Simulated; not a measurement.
Starting cell, hypothetical BiB (zinc blende):

```yaml
crystal:
  lattice:
    - [0.00000, 2.72781, 2.72781]
    - [2.72781, 0.00000, 2.72781]
    - [2.72781, 2.72781, 0.00000]
  atoms:
    - { symbol: Bi, position: [0.75000, 0.75000, 0.75000] }
    - { symbol: B, position: [0.00000, 0.00000, 0.00000] }
```

The atoms are displaced by Q × the pattern below (from a DFPT mode at Γ, largest move 1; Q in Å), at fixed cell. It is one choice among 3 degenerate patterns.

```
atom      x      y       z
----  -----  -----  ------
Bi1   0.000  0.000  -0.052
B2    0.000  0.000   1.000
```

Calculation: PBEsol (plane waves to 420 eV, PAW, scalar-relativistic). k mesh 10×10×10 (Γ-centred), Fermi-Dirac smearing 0.05 eV. The energy includes the smearing's −TS. BiB was placed on the zincblende prototype; in this space group it isn't among the measured cells at hand, so it is a hypothetical phase, unless it forms under other conditions. BiB was relaxed with its symmetry unable to fall. Spin-orbit coupling is left out, though Bi is heavy. The zero of ΔE is the undisplaced structure.

| Q (Å) | ΔE (meV/cell) |
|---|---|
| -0.1000 | 58.0 |
| -0.0833 | 40.4 |
| -0.0667 | 25.9 |
| -0.0500 | 14.6 |
| -0.0333 | withheld |
| -0.0167 | 1.6 |
| 0.0000 | 0.0 |
| 0.0167 | 1.6 |
| 0.0333 | withheld |
| 0.0500 | 14.6 |
| 0.0667 | 25.9 |
| 0.0833 | 40.4 |
| 0.1000 | 58.0 |

**Question.** Fit an even polynomial form (powers 2, 4) to the given rows and predict ΔE at Q = 0.0333.

**Answer.** Least squares on the 11 given rows: ΔE = (5851)·Q² + (-5003)·Q⁴, in meV/cell with Q in Å; root-mean-square residual 0.03 meV/cell. At 0.0333 the fit gives 6.5 meV/cell; the calculation gives 6.5 meV/cell, the same to the digits shown. The quadratic term alone would give 6.5 meV/cell.

(A displaced cell: forces are minus the slopes of the energy, force constants its curvatures, and phonons follow from these.)
